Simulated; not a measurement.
The relaxed structure here is a generated cell of WC: the first start was made by a random draw of sites in a space group, and the end was not matched to a known phase here, so it may be hypothetical. Known forms of WC include space group No. 187.

One stationary structure of WC. Space group Pm (No. 6). All values below come from r2SCAN (plane waves to 500 eV, PAW, scalar-relativistic).

Space group Pm (No. 6); a = 3.009 Å, b = 6.118 Å, c = 7.278 Å, α = 90.00°, β = 90.63°, γ = 90.00°

| atom | site | symmetry | x | y | z |
|---|---|---|---|---|---|
| C | 1a | m | 0.9768 | 0.0000 | 0.7308 |
| C | 1b | m | 0.2238 | 0.5000 | 0.4866 |
| C | 2c | 1 | 0.9900 | 0.2918 | 0.4773 |
| C | 2c | 1 | 0.4844 | 0.2511 | 0.9859 |
| W | 2c | 1 | 0.4664 | 0.2435 | 0.6895 |
| W | 2c | 1 | 0.4711 | 0.2651 | 0.2710 |
| W | 1a | m | 0.9900 | 0.0000 | 0.0212 |
| W | 1b | m | 0.9857 | 0.5000 | 0.9726 |

```yaml
volume_per_atom: 11.16 Å³
density: 14.57 g/cm³
band_gap: zero (metallic)
Density of states at the Fermi level: about 0.36 states/eV/atom (0.05 eV Fermi–Dirac broadening, 15×8×7 k-mesh)
shortest_distances: C–C 1.46 Å; C–W 2.08 Å; W–W 2.82 Å
k-mesh: 15×8×7
```

Band energies at high-symmetry points (eV from the Fermi level; labels of this space group; no spin-orbit coupling), from −5 eV up to 2.6 eV:

```
point                                                                                                                                 energies
-----  ---------------------------------------------------------------------------------------------------------------------------------------
Γ      -4.80 -4.59 -4.30 -4.01 -3.77 -3.73 -3.04 -2.20 -1.96 -1.80 -1.72 -1.49 -1.13 -1.05 -0.55 -0.36 0.09 1.00 1.42 1.48 1.65 2.02 2.17 2.58
Z                -4.35 -4.21 -4.10 -3.96 -3.55 -3.14 -2.99 -2.56 -2.24 -2.01 -1.21 -0.84 -0.78 -0.55 -0.49 -0.24 0.40 0.63 1.30 1.30 1.50 2.13
D      -4.98 -4.61 -4.47 -4.02 -3.95 -3.46 -3.27 -2.98 -2.82 -2.80 -2.35 -0.82 -0.78 -0.51 -0.10 -0.08 0.11 0.74 1.00 1.45 1.63 1.85 2.21 2.26
B        -4.49 -4.13 -3.77 -3.51 -3.21 -3.09 -2.68 -2.60 -2.29 -1.59 -1.15 -1.12 -0.57 -0.23 0.12 0.26 1.42 1.47 1.74 1.95 2.01 2.19 2.44 2.56
A                                  -4.66 -4.55 -4.21 -3.71 -3.57 -3.20 -2.90 -2.25 -1.77 -1.67 -0.98 -0.50 -0.23 0.47 0.71 1.43 1.92 2.22 2.52
E                                       -4.52 -4.05 -3.54 -3.14 -3.07 -2.74 -2.55 -2.07 -1.58 -1.24 -1.20 -1.00 -0.34 0.19 1.29 2.23 2.45 2.57
C2                                          -4.88 -4.52 -4.02 -3.65 -3.52 -3.16 -2.69 -2.50 -2.41 -2.27 -1.89 -1.50 -1.08 -0.02 0.32 0.69 2.45
Y2                                      -4.79 -4.56 -4.42 -4.29 -3.40 -3.16 -2.98 -2.68 -2.28 -2.01 -0.83 -0.69 -0.41 0.39 0.69 1.26 2.23 2.39
```

No spin polarisation in the result.

It was reached from a disturbed copy of a Pmmm (No. 47) cell, against which it lies -0.58 eV/atom.
